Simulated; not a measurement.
Formation energies at 0 K from the unnamed program at the r²SCAN level (PAW), against the elements in the same set-up, with no fitted corrections:

| phase | ΔH_f (eV/atom) |
|---|---|
| TaGe2, P6_222 (Ta on 3d, Ge on 6j) | -0.199 |
| Ta5Ge3, I4/mcm (Ta on 16l, Ta on 4c, Ge on 8h, Ge on 4a) | -0.420 |
| Ta3Ge, P4_2/n (Ta on 8g, Ta on 8g, Ta on 8g, Ge on 8g) | -0.330 |

Is Ta3Ge, P4_2/n (Ta on 8g, Ta on 8g, Ta on 8g, Ge on 8g) stable against these phases and the elements?

The lowest competing mixture is 0.67 Ta5Ge3 + 0.33 Ta (fractions of atoms) at -0.280 eV/atom, so it lies 50 meV/atom below it and is stable within this set. The full set behind this holds at least three quarters of the ordered compounds of these elements in the selection from the Crystallography Open Database that was checked; others could change the result.

Standing as an ambient phase not checked: Ta3Ge, P4_2/n (Ta on 8g, Ta on 8g, Ta on 8g, Ge on 8g); TaGe2, P6_222 (Ta on 3d, Ge on 6j); Ta5Ge3, I4/mcm (Ta on 16l, Ta on 4c, Ge on 8h, Ge on 4a). All cells were relaxed under the symmetry of their starts (and spin orders); stability against distortions was not tested throughout. Rows with no word on spin ran without spin polarisation. Spin–orbit coupling is left out wherever it is not named.

Potentials: the later of the program's two PAW sets.

Formation energies count from the lowest solids of the elements computed at the same level, not from gases.
